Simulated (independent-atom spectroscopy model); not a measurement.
# PrSi₂Ni: X-ray fluorescence

Material: PrSi₂Ni, density 6.084 g/cm³ (from a DFT-relaxed cell). Calculated with the Sherman equation for a thick sample under monochromatic light: primary fluorescence only, ideal detector. Only a fixed set of main lines is modelled (Kα, Kβ; from Sc Lℓ, Lη, Lα, Lβ1-4,6,15, Lγ1-3; from Gd Mα and Mβ, which are rough), and Siegbahn partners within 80 eV are merged at their weighted mean. Lines under 1 keV or 0.3 % are left out.

Conditions: 59.54 keV photons, incidence 45°, take-off 45° from the surface.

```
energy (keV)  assignment  relative intensity  depth (μm)
       5.031    Pr Lα1,2                0.61         4.5
       5.489      Pr Lβ1                0.40         5.6
      35.550      Pr Kα2                53.8          98
      36.026      Pr Kα1               100.0         100
      40.653      Pr Kβ3                11.8         110
      40.748      Pr Kβ1                22.9         120
      41.767      Pr Kβ2                 7.8         120
```

The depth is the 1/e sampling depth of each line in this geometry.

No peak is listed for Si, Ni: its lines are not excited, lie outside the range or fall under the cut.
